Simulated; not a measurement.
# How far is this Hf2TaN3 from the hull?

The calculation used DFT PBE, scalar-relativistic, plane waves, PAW. Settings: cutoff 420 eV, Γ-centred meshes spaced at most about 0.3 Å⁻¹, and about 0.25 Å⁻¹ or finer for metals (2π included), Gaussian smearing. No spin polarisation.

Formation energies are uncorrected and refer to the elements' standard structures at the same level (N₂ as a molecule).

All energies are static (0 K, no zero-point motion). Spin–orbit coupling, which can matter for Hf and Ta, is left out.

The competitors are the elements and 15 reference phases of this chemical system (from databases or known types, among them Hf2N, Hf3N2, Hf3N4, Hf3Ta, Hf4N3, HfN, HfTa, HfTaN2), relaxed at the same level; other known phases may be missing.

The candidate was reached from: Dy2CuAg3 type (P4mm).

```cif
data_structure
_symmetry_space_group_name_H-M 'P4mm'
_symmetry_Int_Tables_number 99
_cell_length_a 3.0941
_cell_length_b 3.0941
_cell_length_c 8.0151
_cell_angle_alpha 90.000
_cell_angle_beta 90.000
_cell_angle_gamma 90.000
_cell_volume 76.73
loop_
_atom_site_label
_atom_site_type_symbol
_atom_site_symmetry_multiplicity
_atom_site_Wyckoff_symbol
_atom_site_fract_x
_atom_site_fract_y
_atom_site_fract_z
_atom_site_occupancy
Hf1 Hf 1 a 0.00000 0.00000 0.92455 1
Hf2 Hf 1 b 0.50000 0.50000 0.60807 1
Ta1 Ta 1 b 0.50000 0.50000 0.21491 1
N1 N 1 a 0.00000 0.00000 0.63760 1
N2 N 1 a 0.00000 0.00000 0.21375 1
N3 N 1 b 0.50000 0.50000 0.90112 1
```

Question: Into what would it decompose?

Answer: Its formation energy is -1.193 eV/atom. The lowest competing mixture at this composition is this:

```
phase      space group             source  share of atoms  ΔE_f (eV/atom)
  HfN  Fm-3m (No. 225)      textbook type          0.6667          -1.657
  TaN  P-62m (No. 189)  Materials Project          0.3333          -1.164
```

The mixture lies at -1.493 eV/atom, and the candidate lies 0.30 eV/atom above it. The candidate matches no cell in the subsets of the Crystallography Open Database and the Materials Project at hand. A phase this far over the hull is unlikely to be made.
